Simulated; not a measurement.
Values for one crystal, relaxed and computed with plane-wave PAW PBE; other levels are named.

| Item | Result |
|---|---|
| Volume per atom | 11.67 Å³ |
| Band gap | 2.13 eV (indirect) |
| Formation energy from the elements (no fitted shifts) | -292 kJ/mol of atoms |
| Hole effective mass | 0.94, 1.8, 2.4 mₑ (principal values) |
| Valence-band maximum | on the Γ–X line, 86 % of the way from Γ |
| Pressure derivative B′ | 2.5 |
| Conduction-band minimum | at Γ |

Problem. Which of these materials gives this?
A. TiO2, anatase
B. ZnGaNO, Pna2_1 (Zn on 4a, Ga on 4a, O on 4a, N on 4a)
C. ScOF, P2_1 (Pearson symbol mP12)
D. HfO2, P4_2/nmc (Hf on 2a, O on 4d)

Solution. A, TiO2, anatase

Space group I4_1/amd (anatase). The cell was relaxed with PBE under the symmetry of its start. No spin polarisation was allowed. The references are the lowest solids computed at this level, not always the standard phases (solids in place of the gases).

Potentials: the earlier of the program's two PAW sets.
